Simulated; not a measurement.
Method: r²SCAN, scalar-relativistic; no spin polarisation; PAW, 600 eV, Γ-centred 10×10×10 mesh, 0.05 eV Gaussian smearing; PAW files: the program's generated set soft_2.

A compound XAs has these computed properties.

- Space group: Pm-3m (No. 221)
- Conventional cell: a = 3.873 Å, b = 3.873 Å, c = 3.873 Å, α = 90.00°, β = 90.00°, γ = 90.00°
- Volume: 29.04 Å³/atom
- Band gap: zero (metallic)
- Density of states at the Fermi level: 0.16 states/(eV·atom)
- Bader charges: X 1.73; As -1.73 e
- f electrons (orthogonalised atomic orbitals): X 0.53
- Bulk modulus (Birch–Murnaghan): 65 GPa
- Pressure derivative B0′: 3.8

Sites: X on 1a, As on 1b.

Task: Which element is X?
A. Ac
B. Pa
C. Ra
D. Fr

Result: A. X is Ac, so the compound is AcAs.

This is a trial structure made by placing the elements on a prototype's sites, so it needn't be the stable form.

Spin–orbit coupling, which matters for such heavy elements, is left out.

Cost: 6 of the runs behind this (r2SCAN single point; inputs of 2 atoms) took 12 to 43 s of wall time each (median 14 s), on 2 threads (processor not recorded). The program was a development build.
